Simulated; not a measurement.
Sc4N3O: computed property card

Sc$_{4}$N$_{3}$O:
```cif
data_N3OSc4
_chemical_formula_sum 'Sc4 O1 N3'
_space_group_name_H-M_alt 'Pm-3m'
_space_group_IT_number 221
_space_group_name_Hall '-P 4 2 3'
_cell_length_a 4.44682
_cell_length_b 4.44682
_cell_length_c 4.44682
_cell_angle_alpha 90.000
_cell_angle_beta 90.000
_cell_angle_gamma 90.000
loop_
_atom_site_label
_atom_site_type_symbol
_atom_site_symmetry_multiplicity
_atom_site_Wyckoff_symbol
_atom_site_fract_x
_atom_site_fract_y
_atom_site_fract_z
_atom_site_occupancy
Sc1 Sc 3 c 0.00000 0.50000 0.50000 1
Sc2 Sc 1 a 0.00000 0.00000 0.00000 1
O1 O 1 b 0.50000 0.50000 0.50000 1
N1 N 3 d 0.00000 0.00000 0.50000 1
```

Space group Pm-3m (No. 221); conventional cell a = 4.447 Å, b = 4.447 Å, c = 4.447 Å, α = 90.00°, β = 90.00°, γ = 90.00°.

Method: PBEsol (plane waves, PAW). Structure relaxed to zero pressure with the same functional. Other levels are named where they apply.

### Cell and energy

```yaml
volume_per_atom: 10.99 Å³
density: 4.49 g/cm³
Formation energy from the elements (no fitted shifts): -2.39 eV/atom
```

### Electronic structure

```yaml
electronic_character: metallic (no gap)
Density of states at the Fermi level: 0.16 states/eV per atom (mean over ±0.08 eV)
```

### Mechanics

```yaml
Bulk modulus (Birch–Murnaghan fit): 211 GPa
Pressure derivative B′: 4.2
Elastic constants (relaxed ions, GPa): C11 = 437, C12 = 98.2, C44 = 158
mechanical_stability: stable (all eigenvalues of C positive)
hill_bulk_and_shear_moduli: 211 and 163 GPa
Young's modulus: 388 GPa
Poisson's ratio: 0.19
debye_temperature_from_the_elastic_constants: 889 K
```

### Phonons

```yaml
highest_zone_centre_frequency: 523 cm⁻¹
zone_centre_stability: no imaginary mode at Γ
```

The start of the workflow was typed in or built on a structure type; neither database checked (COD, Materials Project) lists it. Whether it is the stable phase at ambient conditions was not checked. The cell was relaxed with PBEsol under the symmetry of its start. The run is not spin-polarised. With an odd number of electrons in the cell and no spin polarisation, the count alone makes it a metal. As this level gives no gap, shear constants depend on the k-mesh and smearing (Fermi–Dirac, 0.1 eV here). As this level gives no gap, phonon frequencies hold no LO–TO term and depend on the k-mesh and smearing (Fermi–Dirac, 0.1 eV here). The references are the lowest solids computed at this level, not always the standard phases (solids in place of the gases).

Potentials: the earlier of the program's two PAW sets. The files were generated under PBE; for other functionals the program regenerates the frozen cores, and for LDA and PBEsol the local potential too.
